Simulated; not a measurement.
Given:

Ti2Cu:
```cif
data_CuTi2
_chemical_formula_sum 'Ti2 Cu1'
_space_group_name_H-M_alt 'P 1'
_space_group_IT_number 1
_cell_length_a 5.67841
_cell_length_b 5.67841
_cell_length_c 5.67841
_cell_angle_alpha 150.418
_cell_angle_beta 150.418
_cell_angle_gamma 42.329
loop_
_space_group_symop_operation_xyz
  'x, y, z'
loop_
_atom_site_label
_atom_site_type_symbol
_atom_site_fract_x
_atom_site_fract_y
_atom_site_fract_z
_atom_site_occupancy
Ti1 Ti 0.66151 0.66151 0.00000 1
Ti2 Ti 0.33849 0.33849 0.00000 1
Cu1 Cu 0.00000 0.00000 0.00000 1
```

This is the PBEsol-relaxed structure.

Task: All from PBEsol (plane waves, PAW), unless another level is named. Predict the bulk modulus (Birch–Murnaghan fit).

Result: 136 GPa.

Task: Give the highest zone-centre frequency.

Result: 294 cm^-1.

Space group I4/mmm (MoSi2 or CaC2 type). The workflow started from a Materials Project entry (that database holds measured and hypothetical structures alike); the Crystallography Open Database copy checked does not list it. Whether it is the stable phase at ambient conditions was not checked. The PBEsol relaxation kept the symmetry of its start; its stability against distortions is not shown here. No spin polarisation was allowed. As this level gives no gap, phonon frequencies hold no LO–TO term and depend on the k-mesh and smearing (Fermi–Dirac, 0.1 eV here).

Potentials: the later of the program's two PAW sets.
